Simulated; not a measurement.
Input:

Input:
```yaml
crystal:
  lattice:
    - [3.6018460058, 0.0, 0.0]
    - [-1.8009230029, 3.1192901416, 0.0]
    - [0.0, 0.0, 45.0]
  periodic: [true, true, false]
  atoms:
    - { symbol: P, position: [0.3333333333, 0.6666666667, 0.3963682456] }
    - { symbol: Si, position: [0.6666666667, 0.3333333333, 0.4172987099] }
    - { symbol: P, position: [0.6666666667, 0.3333333333, 0.4663616489] }
    - { symbol: Hf, position: [0.0, 0.0, 0.5] }
    - { symbol: P, position: [0.3333333333, 0.6666666667, 0.5336383511] }
    - { symbol: Si, position: [0.3333333333, 0.6666666667, 0.5827012901] }
    - { symbol: P, position: [0.6666666667, 0.3333333333, 0.6036317544] }
kpoints:
  mp_grid: { grid: [24, 24, 1] }
hamiltonian:
  xc: r2scan
  dispersion: d4
  pseudopotentials: { kind: paw }
scf:
  occupations: { method: gaussian, width: 0.05 }
checkpoint: { read: metal.run }
output: { write_density: true, elf: true, volumetric_format: npy }
```

Output (shortened):

```
Pseudopotential: P, paw, valence charge 5
Pseudopotential: Si, paw, valence charge 4
Pseudopotential: Hf, paw, valence charge 26
Functional definition: r2SCAN
Crystal: 7 atoms, lattice volume = 505.584 Å³
Basis set: ecut = 500 eV, 13005 PW (Γ), exchange–correlation on 108×108×1440 points (64 copies of the dense FFT grid, shifted against one another)
Bands: 41, of which v1, the nominal top of the filled ones, is band 27 counted from 1 (26 counted from 0)
Symmetry: 12 space group operations
Space group: P-3m1 (ITA 164), of the structure as read, at distance tolerance 8.0e-5 Å
k-points: 61 of 576
Stability of the state it starts from, as read at its close in the unpolarized treatment …
iter 1 solved again at ethr=3.75e-7 eV; its pass at ethr=3.10e-3 eV (dr2=2.02e-4 eV) is discarded
SCF iter   1: F=—  HF=-20051.838784 eV  |F-HF|=—  |Δ(HF+E_count)|=         —  Δρ=1.31e-6  dr2=8.02e-9  dr2_τ=2.53e-10  ethr=3.75e-7  ⟨swp⟩=5.8  Hψ=32121  notcnv=0
preconditioner: auto → LDOS
SCF iter   2: F=—  HF=-20051.838805 eV  |F-HF|=—  |Δ(HF+E_count)|=   2.06e-5  Δρ=1.54e-6  dr2=1.99e-8  dr2_τ=3.98e-10  ethr=1.48e-11  ⟨swp⟩=16.6  Hψ=18135  notcnv=0
SCF iter   3: F=-20051.838805 eV  HF=-20051.838805 eV  |F-HF|=8.40e-10  |Δ(HF+E_count)|=   3.18e-9  Δρ=7.67e-7  dr2=2.55e-9  dr2_τ=8.67e-11  ethr=1.48e-11  ⟨swp⟩=2.2  Hψ=7653  notcnv=0
SCF 1 converged in 3 iterations: F = -20051.838805 eV  dr2 = 2.55e-9
SCF converged after 3 iterations
Free energy (F): -20051.838805 eV
Harris-Foulkes:  -20051.838805 eV  (|F-HF|=8.40e-10)
Internal energy: -20051.836993 eV  (E = F + TS)
E sigma→0 (E₀):  -20051.837899 eV
Entropy (-TS):   -0.001812 eV (-0.259 meV/atom)
Fermi energy:    -5.150473 eV
--- Per-component energies (eV) ---
  E_band       = -955.161555
  E_kinetic    = 788.078296
  E_local      = -202934.219693  (includes V_loc(G=0)·N_el)
  E_nonlocal   = -1065.795960
  E_hartree    = 100748.329059
  E_xc         = -621.382685
  E_vxc        = -655.413433  (∫ρ·V_xc dr)
  E_paw        = -10294.256241  (= ΣΔE_a)
  E_vpaw       = 1385.078423  (= ΣTr[D̂ρ^β])
  E_aug_tail   = 0.000010  (compensation charges beyond the density's cutoff)
  E_vtau       = 30.445003  (kinetic-family band-sum trace: ∫τ·v_τ [+ j·A + Jᵃ·Aᵃ] dr)
  E_ewald      = 93328.322809
  E_disp       = -0.717874  (pairwise vdW)
  E_core_change = -0.194713  (= ΣΔE_core)
  E_smearing   = -0.001812  (= −TS)
  E_closure    = 0.000000  (closes the sum)
  Σ components = -20051.838805   (vs F -20051.838805, Δ=0.00e0)
  [band-id]    e_kinetic+e_local+e_nonlocal+2·e_hartree+e_vxc+e_vpaw+e_augmentation_tail+e_vtau = -955.169237   (vs E_band -955.161555, Δ=-7.68e-3)
--- Band table (eV; the first three rows and the last of 61) ---
  k-point 0: bands = ["-68.9142", "-36.9258", "-36.9258", "-36.9161", "-19.4414", "-19.3800", "-17.4644", "-17.4267", "-17.3475", "-17.3449", "-17.3449", "-17.3433", "-17.3201", "-17.3201", "-16.1801", "-12.4133", "-10.5849", "-8.1839", "-7.6132", "-7.6132", …
  k-point 1: bands = ["-68.9140", "-36.9296", "-36.9267", "-36.9154", "-19.4182", "-19.3572", "-17.4461", "-17.4256", "-17.3472", "-17.3446", "-17.3438", "-17.3390", "-17.3203", "-17.3202", "-16.1735", "-12.3941", "-10.5926", "-8.1680", "-7.6979", "-7.6170", …
  k-point 2: bands = ["-68.9136", "-36.9407", "-36.9292", "-36.9133", "-19.3487", "-19.2892", "-17.4223", "-17.4069", "-17.3464", "-17.3452", "-17.3439", "-17.3216", "-17.3203", "-17.3057", "-16.1544", "-12.3387", "-10.6183", "-8.1301", "-7.9967", "-7.8377", …
  k-point 60: bands = ["-68.9053", "-37.0767", "-37.0767", "-36.8684", "-17.3735", "-17.3677", "-17.3677", "-17.3568", "-17.3290", "-17.3290", "-17.3232", "-16.2647", "-16.2647", "-16.2262", "-16.2262", "-13.5807", "-13.5807", "-11.1998", "-11.1444", …
  the weakly bound empty levels are not read free of the cell's end (no_gap_told)
```

Cost: around 4 core-minutes (rough) on shared cores.

The layer was typed in or built on a layer type; whether it exists free-standing was not checked. The r²SCAN+D4 relaxation kept the symmetry of its start; whether a distortion lowers the energy is not shown. The run is not spin-polarised. Scalar-relativistic: spin–orbit coupling is off unless named, which matters more the heavier the elements.

Potentials: the later of the program's two PAW sets.

The program is a plane-wave DFT code.
